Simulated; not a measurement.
## RbCmSe₂ (NaFeO2-type structure)

Computed with an electronic-structure code (plane waves, PAW, 420 eV cutoff): PBE+U (U_eff = 4 eV on Cm 5f), scalar-relativistic, collinear spin, Γ-centred 6×6×6 mesh, 0.05 eV Gaussian smearing. The datasets are the program's generated set soft_2.

```
CELL_PARAMETERS angstrom
2.17160 1.25377 8.01845
-2.17160 1.25377 8.01845
0.00000 -2.50755 8.01845
ATOMIC_POSITIONS crystal
Rb 0.50000 0.50000 0.50000
Cm 0.00000 0.00000 0.00000
Se 0.26692 0.26692 0.26692
Se 0.73308 0.73308 0.73308
```

The start was a prototype's sites filled with these elements, not a measured cell.

Magnetic state: ferromagnetic, site spin moments Cm 6.83 μB.

Path: Γ–T–H2 | H0–L–Γ–S0 | S2–F–Γ, with Γ = (0.000, 0.000, 0.000), T = (0.500, 0.500, 0.500), H2 = (0.817, 0.183, 0.500), H0 = (0.500, -0.183, 0.183), L = (0.500, 0.000, 0.000), S0 = (0.341, -0.341, 0.000), S2 = (0.659, 0.000, 0.341), F = (0.500, 0.000, 0.500) in reciprocal vectors of the calculation's cell.

Question: Is it a metal or an insulator, and if it has a gap, where are the band edges on this path?

Answer: An insulator with a gap of 1.55 eV on the path, the valence band topping at Γ and the conduction band bottoming at F; the smallest direct gap is 2.19 eV.

Levels between -3 and 5 eV from the Fermi level at the path's named points:
```tsv
point	spin	below E_F (eV)	above E_F (eV)
Γ	up	-2.69 -2.69 -1.05 -0.77 -0.77	1.41 1.89 1.89 1.97 4.06 4.06 4.07 4.83
Γ	down	-2.50 -2.50 -1.53 -1.25 -1.25	1.65 2.33 2.46 2.46 2.61 2.62 2.75 2.81 2.81 2.81 2.81 4.42 4.59 4.59
T	up	-2.65 -2.65 -1.85 -0.88 -0.88	1.71 1.94 1.94 3.21 3.74 3.95 4.67 4.67
T	down	-2.45 -2.45 -2.27 -1.34 -1.34	2.18 2.41 2.46 2.46 2.51 2.62 2.76 2.76 2.90 2.90 3.56 4.00 4.43
H2 and H0	up	-2.88 -2.22 -2.21 -1.99	2.10 2.79 3.04 4.48 4.79 4.83 4.94
H2 and H0	down	-2.95 -2.73 -2.20 -2.19 -1.99	2.12 2.21 2.25 2.35 2.48 2.48 2.55 3.17 3.71 4.07 4.88
L	up	-2.87 -2.46 -2.40 -1.89 -1.57	1.09 3.25 3.28 3.59 4.74 4.77
L	down	-2.77 -2.29 -2.27 -2.09 -1.77	1.80 2.24 2.31 2.35 2.43 2.47 2.57 2.70 3.59 4.26 4.89
S0 and S2	up	-2.89 -2.24 -2.20 -1.99	2.12 2.89 2.96 4.50 4.58 4.90
S0 and S2	down	-2.94 -2.74 -2.21 -2.18 -1.98	2.13 2.23 2.23 2.35 2.48 2.49 2.55 3.19 3.89 3.89 4.88
F	up	-2.68 -2.56 -2.54 -1.52 -1.46	0.78 2.95 3.56 3.93 4.03 4.79 4.85
F	down	-2.57 -2.44 -2.37 -1.75 -1.67	1.34 2.27 2.35 2.37 2.48 2.50 2.61 2.71 3.50 4.34 4.79 4.83
```

Formal charges Rb⁺, Cm³⁺, Se²⁻ leave Cm³⁺ with an open 5f⁷ shell. A part-filled shell gives a gap only if something splits it: here on each such atom exchange fills one spin channel and leaves the other empty, so the half-filled shell acts almost as a closed one, and the gap is 1.55 eV.

Within 0.6 eV of the edges the projected states are 91 % Se 4p at the top of the valence band and 79 % Cm 6d at the bottom of the conduction band. Crossing the gap moves an electron from the anion's filled p shell to the metal's empty orbitals, as in polar semiconductors.

Scalar-relativistic only: spin–orbit splittings of the heavy atoms' levels are missing. The run wasn't fully tested for a lower electronic state. Site moments are of spin, integrated over atomic spheres.

The run behind this (4 atoms in its input, 3 SCF iterations) took 1.8 min (wall time) on 2 threads (processor not recorded). The program was a development build.
